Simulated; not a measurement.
Relaxed candidate structures of W:

A. Pm-3n (No. 223), cP8; a = 5.0553 Å, b = 5.0553 Å, c = 5.0553 Å, α = 90.00°, β = 90.00°, γ = 90.00°; W 6d (0.000, 0.250, 0.500); W 2a (0.000, 0.000, 0.000)

B. Im-3m (No. 229), cI2, bcc (W type); a = b = c = 3.170 Å, α = β = γ = 90.00°; W 2a (0.000, 0.000, 0.000)

C. P6/mmm (No. 191), hP4; a = b = 5.357 Å, c = 2.655 Å, α = β = 90.00°, γ = 120.00°; W 3f (0.000, 0.500, 0.000); W 1b (0.000, 0.000, 0.500)

D. P6/mmm (No. 191), hP3; a = b = 4.672 Å, c = 2.587 Å, α = β = 90.00°, γ = 120.00°; W 1a (0.000, 0.000, 0.000); W 2d (0.333, 0.667, 0.500)

E. I-43m (No. 217), cI8; a = b = c = 5.1782 Å, α = β = γ = 90.00°; W 8c (0.208, 0.208, 0.208)

**Question.** Order them by energy per atom (lowest first) at the level r2SCAN (plane waves to 500 eV, PAW, scalar-relativistic).

**Answer.** B (reference, the lowest among the structures calculated here), A (+0.11 eV/atom), C (+0.58 eV/atom), D (+0.61 eV/atom), E (+1.07 eV/atom)

Probably no minimum, since a slightly shaken restart fell lower: P6/mmm, hP3 (by 0.61 eV/atom, to Im-3m). Each run could gain symmetry but not lose that of its start, so entries can be saddle points. From databases, or of a type measured for this composition: Im-3m, cI2, bcc (W type), and Pm-3n, cP8 (A15, the structure of metastable β-W); the others are generated cells (placed on structure types, drawn at random, substituted or restacked) that were not matched to a known phase here. Energies are at zero temperature and pressure, without zero-point motion. No spin polarisation in the result.
